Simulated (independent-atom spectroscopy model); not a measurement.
Calculated: specular X-ray reflectivity by Parratt recursion with Névot-Croce roughness and Henke factors; no beam divergence or background; θ is the grazing angle of incidence, not 2θ. Photon energy 17479.3 eV (λ = 0.7093 Å).

Task: A film of ZrN lies on Si (density 2.33 g/cm³, roughness 0.27 nm). What thickness, density and surface roughness give this curve?

(θ (°), log₁₀ R): (0.060, 0.00), (0.070, -0.01), (0.080, -0.01), (0.090, -0.01), (0.100, -0.01), (0.110, -0.01), (0.120, -0.01), (0.130, -0.02), (0.140, -0.02), (0.150, -0.03), (0.160, -0.09), (0.170, -0.85), (0.180, -0.65), (0.190, -0.70), (0.200, -1.47), (0.210, -1.60), (0.220, -1.13), (0.230, -1.20), (0.240, -1.68), (0.250, -2.53), (0.260, -1.82), (0.270, -1.57), (0.280, -1.66), (0.290, -2.07), (0.300, -2.89), (0.310, -2.35), (0.320, -1.99), (0.330, -1.96), (0.340, -2.19), (0.350, -2.79), (0.360, -3.11), (0.370, -2.49), (0.380, -2.27), (0.390, -2.31), (0.400, -2.61), (0.410, -3.27), (0.420, -3.24), (0.430, -2.72), (0.440, -2.54), (0.450, -2.60)

Result: The curve was made with thickness 31.9 nm, density 6.9 g/cm³ and roughness 0.12 nm. In a fit the fringe spacing fixes the thickness, the fringe contrast, and the critical angle where the film's is the higher one, the density, and the decay at high angle the roughness. Three successive clear minima on this grid, from 0.3° to 0.41°, give λ/(2Δsin θ) ≈ 37 nm without a refraction correction.
